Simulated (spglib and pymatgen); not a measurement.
Space group Fdd2 (No. 43); a = 9.194 Å, b = 9.416 Å, c = 5.724 Å, α = β = γ = 90.00°

```tsv
atom	site	symmetry	x	y	z
Pd	8a	..2	0.0000	0.0000	0.2603
F	16b	1	0.1387	0.1574	0.7327
F	16b	1	0.1383	0.1561	0.2487
```

Task: Do the factor-group analysis of the Γ-point phonons.

Result: Point group mm2, 10 atoms in the primitive cell, 30 modes. Γ = 7A1 + 7A2 + 8B1 + 8B2. Acoustic: A1 + B1 + B2. IR active: 6A1 + 7B1 + 7B2. Raman active: 6A1 + 7A2 + 7B1 + 7B2. Silent: none. (Labels as in phonopy's character tables, standard setting.)

The structure is the DFT-relaxed one (GGA, GGA+U or r2SCAN) of Materials Project entry mp-13868. By spglib and pymatgen, symprec 0.01 Å.
